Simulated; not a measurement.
Unnamed-code input:

Unnamed-code input:
```yaml
crystal:
  lattice:
    - [2.8742561808, 0.0, 0.0]
    - [0.0, 2.8742561808, 0.0]
    - [0.0, 0.0, 2.8742561808]
  atoms:
    - { symbol: Fe, position: [0.5, 0.5, 0.5], spin: 0.73 }
    - { symbol: Al, position: [0.0, 0.0, 0.0], spin: -0.06 }
kpoints:
  mp_grid: { grid: [14, 14, 14] }
  band_path:
    path:
      - [[0.0, 0.0, 0.0], [0.0, 0.5, 0.0], [0.5, 0.5, 0.0], [0.0, 0.0, 0.0], [0.5, 0.5, 0.5], [0.0, 0.5, 0.0]]  # Γ-X-M-Γ-R-X
      - [[0.5, 0.5, 0.5], [0.5, 0.5, 0.0]]  # R-M
    npoints: 18
basis: { xc_grid: 2 }
hamiltonian:
  xc: pbe
  pseudopotentials: { kind: paw }
magnetization: { spin_polarized: true }
scf:
  n_extra_bands: 8
  convergence: { dr2_threshold: 0.0000000001 }
  occupations: { method: gaussian, width: 0.1 }
checkpoint: { write: metal.run }
output:
  forces: true
  stress: true
  eigenvalues: true
  cutoff_correction: 700 eV
  dos:
    e_range: [-15.0, 12.0]
    de: 0.05
    nscf_kmesh: { grid: [22, 22, 22] }
    projected: { site_lists: { cell: [Al, Fe] } }
```

Output (shortened):

```
Pseudopotentials: kind: paw
Pseudopotential: Fe, paw, valence charge 16
Pseudopotential: Al, paw, valence charge 3
Functional definition: PBE
Crystal: 2 atoms, lattice volume = 23.745 Å³
Basis set: ecut = 420 eV, 461 PW (Γ), exchange–correlation on 40×40×40 points (8 copies of the dense FFT grid, shifted against one another)
Bands: 18, of which v1, the nominal top of the filled ones, is band 10 counted from 1 (9 counted from 0)
Symmetry: 48 space group operations
Space group: Pm-3m (ITA 221), of the structure as read, at distance tolerance 2.9e-5 Å
k-points: 120 of 2744
Initial density: superposition of atomic densities (chi_scale 0.1, normalization cell)
Starting moments: Σ|m| = 0.79 μB on 2 of 2 sites
Initial wavefunctions: pseudopotential atomic-orbital guess
Eigensolver: davidson
Functional: x = pbe(κ = 0.804, μ = 0.2195149727645171), c = pbe(β = 0.06672455060314922)
SCF iter   1: F=—  HF=-5016.416183 eV  |F-HF|=—  |Δ(HF+E_count)|=         —  Δρ=6.56e-2 (↑4.08e-2 ↓6.56e-2)  dr2=1.44e0  dr2_m=9.71e-2  M=0.873 μB ∫|m|=0.951 μB  β_m=0.30  ethr=3.10e-3  ⟨swp⟩=4.2  Hψ=18523  notcnv=0  defer=74
Mixer restart at iter 1: flushing history
all-band conjugate gradients solve this SCF's bands
preconditioner: auto → none
SCF iter   2: F=—  HF=-5016.792824 eV  |F-HF|=—  |Δ(HF+E_count)|=   3.77e-1  Δρ=2.37e-2 (↑2.37e-2 ↓2.08e-2)  dr2=1.96e-1  dr2_m=5.12e-2  M=0.847 μB ∫|m|=0.946 μB  β_m=0.35  ethr=3.10e-3  ⟨swp⟩=2.9  Hψ=8690  notcnv=0  defer=618
SCF iter   3: F=—  HF=-5017.655252 eV  |F-HF|=—  |Δ(HF+E_count)|=   8.62e-1  Δρ=1.49e-2 (↑1.49e-2 ↓8.13e-3)  dr2=8.99e-2  dr2_m=9.57e-3  M=0.795 μB ∫|m|=0.901 μB  β_m=0.59  ethr=1.03e-3  ⟨swp⟩=2.0  Hψ=5717  notcnv=0  defer=622
SCF iter   4: F=—  HF=-5018.546761 eV  |F-HF|=—  |Δ(HF+E_count)|=   8.92e-1  Δρ=1.05e-2 (↑2.84e-3 ↓1.05e-2)  dr2=3.62e-2  dr2_m=4.13e-3  M=0.704 μB ∫|m|=0.813 μB  β_m=0.80  ethr=4.73e-4  ⟨swp⟩=2.4  Hψ=8047  notcnv=0  defer=617
SCF iter   5: F=—  HF=-5018.626165 eV  |F-HF|=—  |Δ(HF+E_count)|=   7.94e-2  Δρ=1.41e-3 (↑8.74e-4 ↓1.41e-3)  dr2=9.29e-4  dr2_m=2.04e-5  M=0.670 μB ∫|m|=0.769 μB  β_m=0.81  ethr=1.90e-4  ⟨swp⟩=2.4  Hψ=7615  notcnv=0  defer=618
SCF iter   6: F=—  HF=-5018.626164 eV  |F-HF|=—  |Δ(HF+E_count)|=   1.41e-7  Δρ=5.16e-4 (↑5.16e-4 ↓2.40e-4)  dr2=7.74e-5  dr2_m=4.39e-6  M=0.671 μB ∫|m|=0.771 μB  β_m=0.91  ethr=4.89e-6  ⟨swp⟩=1.1  Hψ=5563  notcnv=0  defer=615
SCF iter   7: F=—  HF=-5018.626172 eV  |F-HF|=—  |Δ(HF+E_count)|=   7.68e-6  Δρ=3.13e-5 (↑2.03e-5 ↓3.13e-5)  dr2=4.48e-8  dr2_m=1.09e-7  M=0.671 μB ∫|m|=0.770 μB  β_m=0.93  ethr=4.07e-7  ⟨swp⟩=1.0  Hψ=4330  notcnv=0  defer=615
SCF iter   8: F=—  HF=-5018.626173 eV  |F-HF|=—  |Δ(HF+E_count)|=   7.72e-7  Δρ=1.08e-5 (↑1.08e-5 ↓3.95e-6)  dr2=4.40e-8  dr2_m=2.77e-9  M=0.671 μB ∫|m|=0.770 μB  β_m=0.96  ethr=2.36e-10  ⟨swp⟩=2.0  Hψ=6576  notcnv=0  defer=615
SCF iter  12: F=-5018.626173 eV  HF=-5018.626173 eV  |F-HF|=2.73e-12  |Δ(HF+E_count)|=    0.00e0  Δρ=3.82e-8 (↑3.51e-8 ↓3.82e-8)  dr2=1.14e-12  dr2_m=1.31e-15  M=0.671 μB ∫|m|=0.770 μB  ethr=1.00e-12  ⟨swp⟩=5.9  Hψ=15192  notcnv=0
SCF 1 converged in 12 iterations: F = -5018.626173 eV  dr2 = 1.14e-12
NSCF: frozen V_eff on 110 k-points
NSCF: frozen V_eff on 364 k-points
SCF converged after 12 iterations
Magnetization: 0.6710 μB (9.8355 up, 9.1645 down)
Absolute magnetization: 0.7704 μB (∫|ρ↑−ρ↓|, with the PAW one-centre terms)
Spin contamination: 0.0073 ħ² per cell (⟨S²⟩ above its minimum at these occupations)
Per-site moments (μB) at R_I (Å): [(0.703293833230071, 1.026786283692361), (-0.026449897991318326, 1.026786283692361)]
Free energy (F): -5018.626173 eV
Harris-Foulkes:  -5018.626173 eV  (|F-HF|=2.73e-12)
Internal energy: -5018.615091 eV  (E = F + TS)
E sigma→0 (E₀):  -5018.620632 eV
Entropy (-TS):   -0.011082 eV (-5.541 meV/atom)
Estimated correction to a cutoff of 700 eV: -0.003559 eV
Fermi energy:    14.075302 eV
--- Per-component energies (eV) ---
  E_band       = -247.465861
  E_kinetic    = 381.899812
  E_local      = -2744.994584  (includes V_loc(G=0)·N_el)
  E_nonlocal   = 226.443541
  E_hartree    = 1187.852122
  E_xc         = -159.986169
  E_vxc        = -183.888565  (∫ρ·V_xc dr)
  E_paw        = -1833.566535  (= ΣΔE_a)
  E_vpaw       = -302.631016  (= ΣTr[D̂ρ^β])
  E_aug_tail   = 0.000781  (compensation charges beyond the density's cutoff)
  E_ewald      = -2076.264060
  E_smearing   = -0.011082  (= −TS)
  E_closure    = 0.000000  (closes the sum)
  Σ components = -5018.626173   (vs F -5018.626173, Δ=0.00e0)
  [band-id]    e_kinetic+e_local+e_nonlocal+2·e_hartree+e_vxc+e_vpaw+e_augmentation_tail = -247.465787   (vs E_band -247.465861, Δ=7.42e-5)
--- Forces (eV/Å), atoms counted from 1 ---
  atom   1  Fe     0.00000000     0.00000000     0.00000000
  atom   2  Al     0.00000000     0.00000000     0.00000000
  max |Σ_I F_I| component: 0.0 eV/Å
--- Stress (GPa, compression-positive) ---
        0.000162       0.000000       0.000000
        0.000000       0.000162       0.000000
        0.000000       0.000000       0.000162
  P = ⅓ Tr σ = 0.0002 GPa (0.002 kbar)
  The stress holds the Pulay correction. Without it, at fixed plane waves, as pw.x and ABINIT print it: P = -0.0741 GPa
  The stress includes an estimate of the error left by incomplete SCF convergence (largest component -0.0001 GPa).
--- Band table (eV; the first three rows and the last of 240) ---
  k-point 0 ↑: bands = ["-72.5973", "-38.6589", "-38.6589", "-38.6589", "3.6321", "11.5646", "11.5646", "13.7042", "13.7042", "13.7042", "20.3943", "20.3943", "20.3943", "23.3622", "23.3622", "29.6597", "35.5973", "35.5973"]
  k-point 1 ↑: bands = ["-72.5970", "-38.6620", "-38.6587", "-38.6587", "3.7283", "11.5565", "11.5931", "13.6467", "13.6467", "13.7102", "19.5583", "20.5328", "20.5328", "23.3361", "24.1307", "29.9651", "34.5702", "34.5702"]
  k-point 2 ↑: bands = ["-72.5964", "-38.6704", "-38.6580", "-38.6580", "4.0147", "11.5030", "11.6743", "13.4931", "13.4931", "13.7271", "18.1160", "20.9301", "20.9301", "23.2594", "25.3469", "30.9213", "32.9316", "32.9316"]
  k-point 119 ↓: bands = ["-71.8024", "-37.9447", "-37.9447", "-37.9447", "10.8419", "10.8419", "10.8419", "15.1044", "15.1044", "17.0596", "17.0596", "17.0596", "18.2450", "20.4105", "20.4105", "20.4105", "24.4449", "41.5221"]
  band table: 18 of 18 bands, residual norms ≤ 1.0e-3 eV
```

Cost: very roughly 24 core-seconds on shared cores.

Symmetry was held in the PBE relaxation. Spin order of the final state: ferromagnetic, chosen from 4 collinear starts compared on coarse meshes (ties went to the first, and starts can fall back to one state), not a proven ground state.

Potentials: the later of the program's two PAW sets.

The unnamed code is a plane-wave DFT program.
